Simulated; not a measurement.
Input for the program (plane-wave DFT, PAW):

```yaml
crystal:
  lattice:
    - [3.9429410642, 0.0, 0.0]
    - [-1.9714705321, 3.4146871272, 0.0]
    - [0.0, 0.0, 4.779501319]
  atoms:
    - { symbol: Cu, position: [0.0, 0.0, 0.0] }
    - { symbol: Cu, position: [0.0, 0.0, 0.5] }
    - { symbol: Sn, position: [0.3333333333, 0.6666666667, 0.25] }
    - { symbol: Sn, position: [0.6666666667, 0.3333333333, 0.75] }
basis:
  ecutwfc: 420
kpoints:
  mp_grid: { grid: [12, 12, 8] }
hamiltonian:
  xc: pbesol
scf:
  occupations: { method: gaussian, width: 0.1 }
output:
  forces: true
  stress: true
  eigenvalues: true
relax:
  adjacent_minimum: "off"
  f_tol: 0.01
  max_steps: 30
  cell: { stress_tol: 0.1, fix: [volume] }
```

Launched with
```bash
dft run input.yaml --threads 1 --pin off --max-ram 2560MiB --backend cpu --events-out ev --progress --plain --runs-dir out
```

Theory: DFT PBEsol, scalar-relativistic, plane waves, PAW.

Part of what the program printed, abridged (iterations and final results):

```
SCF iter   1: F=—  HF=-25076.934614 eV  |F-HF|=—  |Δ(HF+E_count)|=         —  Δρ=1.14e-2  dr2=4.85e-2  ethr=1.77e-3  ⟨swp⟩=6.7  Hψ=15220  notcnv=0  defer=28
SCF iter   2: F=—  HF=-25076.924101 eV  |F-HF|=—  |Δ(HF+E_count)|=   1.05e-2  Δρ=1.33e-3  dr2=9.92e-4  ethr=7.35e-5  ⟨swp⟩=2.0  Hψ=6241  notcnv=0  defer=143
SCF iter   3: F=—  HF=-25076.923533 eV  |F-HF|=—  |Δ(HF+E_count)|=   5.68e-4  Δρ=1.38e-3  dr2=1.14e-3  ethr=1.50e-6  ⟨swp⟩=2.8  Hψ=6781  notcnv=0  defer=143
SCF iter   4: F=—  HF=-25076.923271 eV  |F-HF|=—  |Δ(HF+E_count)|=   2.63e-4  Δρ=2.50e-4  dr2=7.19e-5  ethr=1.50e-6  ⟨swp⟩=2.9  Hψ=6157  notcnv=0  defer=143
SCF iter   5: F=—  HF=-25076.923278 eV  |F-HF|=—  |Δ(HF+E_count)|=   6.97e-6  Δρ=1.19e-4  dr2=1.52e-5  ethr=1.09e-7  ⟨swp⟩=2.0  Hψ=4733  notcnv=0  defer=143
SCF iter   6: F=—  HF=-25076.923276 eV  |F-HF|=—  |Δ(HF+E_count)|=   1.59e-6  Δρ=3.39e-5  dr2=9.91e-7  ethr=2.30e-8  ⟨swp⟩=2.2  Hψ=4831  notcnv=0  defer=143
SCF iter   7: F=-25076.923276 eV  HF=-25076.923276 eV  |F-HF|=3.17e-9  |Δ(HF+E_count)|=   1.89e-7  Δρ=8.54e-6  dr2=4.47e-8  ethr=1.52e-10  ⟨swp⟩=7.5  Hψ=19551  notcnv=0
SCF 1 converged in 7 iterations: F = -25076.923276 eV  dr2 = 4.47e-8
relax step   1: F+E_penalty+E_count = -25076.92327631 eV  Δ(F+E_penalty+E_count) = +0.000e0 eV  max|allowed force component| = 3.123e-17 eV/Å  Δτ_max = 0.0000 Å  P = +16.401 GPa  Ω = 64.351 Å³  fix = [volume]  reactions: volume +16.401 GPa (7 SCF iters, dr2 threshold 1.00e-7 eV, accepted)
Initial density: handed on by an earlier stage of this run
Initial wavefunctions: those handed on with the density
SCF iter   1: F=—  HF=-25076.923407 eV  |F-HF|=—  |Δ(HF+E_count)|=         —  Δρ=7.67e-5  dr2=4.49e-6  ethr=7.99e-9  ⟨swp⟩=3.0  Hψ=18418  notcnv=0
SCF iter   2: F=—  HF=-25076.923396 eV  |F-HF|=—  |Δ(HF+E_count)|=   1.10e-5  Δρ=4.50e-5  dr2=1.90e-6  ethr=6.80e-9  ⟨swp⟩=1.0  Hψ=3800  notcnv=0
SCF iter   3: F=—  HF=-25076.923396 eV  |F-HF|=—  |Δ(HF+E_count)|=   5.30e-7  Δρ=2.85e-5  dr2=5.34e-7  ethr=2.88e-9  ⟨swp⟩=2.0  Hψ=5184  notcnv=0
SCF iter   4: F=-25076.923396 eV  HF=-25076.923396 eV  |F-HF|=8.49e-9  |Δ(HF+E_count)|=   1.37e-7  Δρ=6.70e-6  dr2=2.18e-8  ethr=8.10e-10  ⟨swp⟩=2.0  Hψ=4901  notcnv=0
SCF iter   5: F=-25076.923396 eV  HF=-25076.923396 eV  |F-HF|=2.18e-11  |Δ(HF+E_count)|=   3.13e-9  Δρ=1.15e-6  dr2=7.29e-10  ethr=3.31e-11  ⟨swp⟩=2.0  Hψ=5212  notcnv=0
SCF iter   6: F=-25076.923396 eV  HF=-25076.923396 eV  |F-HF|=1.46e-11  |Δ(HF+E_count)|=  1.02e-10  Δρ=3.35e-7  dr2=9.35e-11  ethr=1.10e-12  ⟨swp⟩=1.5  Hψ=9504  notcnv=0
SCF 2 converged in 6 iterations: F = -25076.923396 eV  dr2 = 9.35e-11
relax step   2: F+E_penalty+E_count = -25076.92339576 eV  Δ(F+E_penalty+E_count) = -1.194e-4 eV  max|allowed force component| = 3.180e-17 eV/Å  Δτ_max = 0.0000 Å  P = +16.393 GPa  Ω = 64.351 Å³  energy of the carried Pulay correction = -4.397e-7 eV  fix = [volume]  reactions: volume +16.393 GPa (6 SCF iters, dr2 threshold 1.79e-7 eV, accepted)
Basis set: ecut = 420 eV, 1265 PW (Γ), exchange–correlation on 54×54×64 points (8 copies of the dense FFT grid, shifted against one another)
SCF iter   1: F=—  HF=-25076.923436 eV  |F-HF|=—  |Δ(HF+E_count)|=         —  Δρ=6.05e-5  dr2=2.75e-6  ethr=4.95e-9  ⟨swp⟩=3.0  Hψ=18390  notcnv=0
SCF iter   2: F=—  HF=-25076.923425 eV  |F-HF|=—  |Δ(HF+E_count)|=   1.10e-5  Δρ=3.57e-5  dr2=1.17e-6  ethr=4.17e-9  ⟨swp⟩=1.0  Hψ=3800  notcnv=0
SCF iter   3: F=—  HF=-25076.923425 eV  |F-HF|=—  |Δ(HF+E_count)|=   3.25e-7  Δρ=2.19e-5  dr2=3.10e-7  ethr=1.77e-9  ⟨swp⟩=2.0  Hψ=5175  notcnv=0
SCF iter   4: F=-25076.923425 eV  HF=-25076.923425 eV  |F-HF|=5.53e-9  |Δ(HF+E_count)|=   7.95e-8  Δρ=5.15e-6  dr2=1.26e-8  ethr=4.69e-10  ⟨swp⟩=2.0  Hψ=4903  notcnv=0
SCF iter   5: F=-25076.923425 eV  HF=-25076.923425 eV  |F-HF|=2.18e-11  |Δ(HF+E_count)|=   2.10e-9  Δρ=8.45e-7  dr2=3.31e-10  ethr=1.91e-11  ⟨swp⟩=2.0  Hψ=5212  notcnv=0
SCF iter   6: F=-25076.923425 eV  HF=-25076.923425 eV  |F-HF|=7.28e-12  |Δ(HF+E_count)|=  3.64e-11  Δρ=2.10e-7  dr2=3.05e-11  ethr=1.00e-12  ⟨swp⟩=1.8  Hψ=11144  notcnv=0
SCF 3 converged in 6 iterations: F = -25076.923425 eV  dr2 = 3.05e-11
relax step   3: F+E_penalty+E_count = -25076.92342460 eV  Δ(F+E_penalty+E_count) = -2.884e-5 eV  max|allowed force component| = 1.156e-18 eV/Å  Δτ_max = 0.0000 Å  P = +16.386 GPa  Ω = 64.351 Å³  energy of the carried Pulay correction = -7.859e-7 eV  fix = [volume]  reactions: volume +16.386 GPa (6 SCF iters, dr2 threshold 3.47e-8 eV, accepted)
Basis set: ecut = 420 eV, 1265 PW (Γ), exchange–correlation on 54×54×72 points (8 copies of the dense FFT grid, shifted against one another)
Initial wavefunctions: pseudopotential atomic-orbital guess (no wavefunctions were taken with the density)
SCF iter   1: F=—  HF=-25076.923404 eV  |F-HF|=—  |Δ(HF+E_count)|=         —  Δρ=4.83e-5  dr2=3.15e-8  ethr=5.48e-8  ⟨swp⟩=3.8  Hψ=25456  notcnv=0
SCF iter   2: F=—  HF=-25076.923409 eV  |F-HF|=—  |Δ(HF+E_count)|=   4.65e-6  Δρ=2.46e-5  dr2=8.31e-9  ethr=4.77e-11  ⟨swp⟩=2.1  Hψ=6887  notcnv=0
SCF iter   3: F=—  HF=-25076.923409 eV  |F-HF|=—  |Δ(HF+E_count)|=   3.48e-7  Δρ=1.20e-6  dr2=4.04e-10  ethr=1.26e-11  ⟨swp⟩=1.0  Hψ=3800  notcnv=0
SCF iter   4: F=-25076.923409 eV  HF=-25076.923409 eV  |F-HF|=1.09e-11  |Δ(HF+E_count)|=  4.37e-11  Δρ=1.05e-7  dr2=4.59e-12  ethr=1.00e-12  ⟨swp⟩=2.0  Hψ=4871  notcnv=0
SCF iter   5: F=-25076.923409 eV  HF=-25076.923409 eV  |F-HF|=3.64e-12  |Δ(HF+E_count)|=  7.28e-12  Δρ=6.11e-8  dr2=2.42e-12  ethr=1.00e-12  ⟨swp⟩=1.0  Hψ=3800  notcnv=0
SCF iter   6: F=-25076.923409 eV  HF=-25076.923409 eV  |F-HF|=3.64e-12  |Δ(HF+E_count)|=    0.00e0  Δρ=2.71e-8  dr2=3.99e-13  ethr=1.00e-12  ⟨swp⟩=1.0  Hψ=3800  notcnv=0
SCF iter   7: F=-25076.923409 eV  HF=-25076.923409 eV  |F-HF|=3.64e-12  |Δ(HF+E_count)|=    0.00e0  Δρ=6.37e-9  dr2=3.51e-14  ethr=1.00e-12  ⟨swp⟩=1.0  Hψ=3800  notcnv=0
SCF iter   8: F=-25076.923409 eV  HF=-25076.923409 eV  |F-HF|=3.64e-12  |Δ(HF+E_count)|=    0.00e0  Δρ=4.30e-9  dr2=1.21e-14  ethr=1.00e-12  ⟨swp⟩=1.0  Hψ=8048  notcnv=0
SCF 4 converged in 8 iterations: F = -25076.923409 eV  dr2 = 1.21e-14
SCF converged after 8 iterations
Free energy (F): -25076.923409 eV
Harris-Foulkes:  -25076.923409 eV  (|F-HF|=3.64e-12)
Internal energy: -25076.918149 eV  (E = F + TS)
E sigma→0 (E₀):  -25076.920779 eV
Entropy (-TS):   -0.005260 eV (-1.315 meV/atom)
Fermi energy:    16.109094 eV
--- Per-component energies (eV) ---
  E_band       = -813.564078
  E_kinetic    = 986.108593
  E_local      = -10962.679077  (includes V_loc(G=0)·N_el)
  E_nonlocal   = 720.301867
  E_hartree    = 5242.010904
  E_xc         = -942.002970
  E_vxc        = -432.295507  (∫ρ·V_xc dr)
  E_paw        = -11383.888219  (= ΣΔE_a)
  E_vpaw       = -1609.022305  (= ΣTr[D̂ρ^β])
  E_aug_tail   = 0.000530  (compensation charges beyond the density's cutoff)
  E_ewald      = -8737.751861
  E_core_change = 0.982084  (= ΣΔE_core)
  E_smearing   = -0.005260  (= −TS)
--- Forces (eV/Å), atoms counted from 1 ---
  atom   1  Cu     0.00000000     0.00000000     0.00000000
  atom   2  Cu     0.00000000     0.00000000     0.00000000
  atom   3  Sn     0.00000000     0.00000000     0.00000000
  atom   4  Sn     0.00000000     0.00000000     0.00000000
--- Stress (GPa, compression-positive) ---
       16.385677       0.000000       0.000000
        0.000000      16.385677       0.000000
        0.000000       0.000000      16.389174
  P = ⅓ Tr σ = 16.3868 GPa (163.868 kbar)
--- Band table (eV; the first three rows and the last of 95) ---
  k-point 0: bands = ["-97.4300", "-97.4185", "-54.9775", "-54.9682", "-54.9682", "-54.9570", "-54.9570", "-54.8578", "-5.5641", "-5.5641", "-5.5148", "-5.4725", "-5.4725", "-5.4636", "-5.4636", "-5.4192", "-5.3834", "-5.3834", "3.6599", "10.0660", "10.0660", "10.8410", "10.9046", "10.9046", "11.5655", "11.5655", "12.1310", "12.1310", "12.7831", "12.7831", "14.5713", "17.1561", "17.1561", "18.6267", "18.6267", "19.7988", "20.8521", "22.7187", "23.9209", "23.9209"]
  k-point 1: bands = ["-97.4296", "-97.4189", "-54.9729", "-54.9678", "-54.9678", "-54.9575", "-54.9575", "-54.8623", "-5.5655", "-5.5655", "-5.5105", "-5.4733", "-5.4733", "-5.4640", "-5.4640", "-5.4220", "-5.3811", "-5.3811", "3.7682", "8.7286", "10.9084", "10.9500", "10.9500", "11.2516", "11.5995", "11.5995", "12.0910", "12.0910", "12.7040", "12.7040", "14.7890", "17.2939", "17.2939", "18.6575", "18.6575", "19.9297", "20.9001", "22.2860", "23.4631", "23.4631"]
  k-point 2: bands = ["-97.4283", "-97.4202", "-54.9666", "-54.9666", "-54.9600", "-54.9587", "-54.9587", "-54.8754", "-5.5657", "-5.5657", "-5.4985", "-5.4959", "-5.4959", "-5.4436", "-5.4436", "-5.4306", "-5.3794", "-5.3794", "4.0925", "7.4539", "11.0815", "11.0815", "11.1009", "11.6976", "11.6976", "11.8997", "11.9707", "11.9707", "12.5060", "12.5060", "15.6130", "17.6607", "17.6607", "18.7262", "18.7262", "20.3247", "21.0087", "21.3243", "22.6699", "22.6699"]
  k-point 94: bands = ["-97.4242", "-97.4242", "-54.9628", "-54.9628", "-54.9627", "-54.9627", "-54.9177", "-54.9177", "-5.5215", "-5.5215", "-5.4919", "-5.4919", "-5.4471", "-5.4471", "-5.4438", "-5.4438", "-5.4032", "-5.4032", "8.0428", "8.0428", "10.3398", "10.3398", "10.7736", "10.7736", "11.7785", "11.7785", "12.0380", "12.0380", "12.0774", "12.0774", "12.9886", "12.9886", "13.2407", "13.2407", "22.5766", "22.5766", "24.8000", "24.8000", "25.1817", "25.1817"]
--- Relaxed structure (3 steps of the walk, 3 accepted, 1 SCFs on fresh bases) ---
  F+E_penalty+E_count = -25076.92340891 eV   max|allowed force component| = 1.850e-17 eV/Å   (the final SCF, on the basis selected at the relaxed cell)
  cell:  # Å, volume = 64.3508 Å³
    - [3.93929905, 0.0, 0.0]
    - [-1.96964952, 3.41153305, 0.0]
    - [0.0, 0.0, 4.78834302]
  atoms:
    - { symbol: Cu, position: [0.0, 0.0, 0.0] }
    - { symbol: Cu, position: [0.0, 0.0, 0.49999999] }
    - { symbol: Sn, position: [0.33333333, 0.66666666, 0.24999999] }
    - { symbol: Sn, position: [0.66666666, 0.33333333, 0.74999999] }
```

The relaxation met its thresholds.

The run took 29 s on 1 thread of Intel(R) Xeon(R) 6975P-C (Granite Rapids), on a shared host, peak memory 0.53 GiB.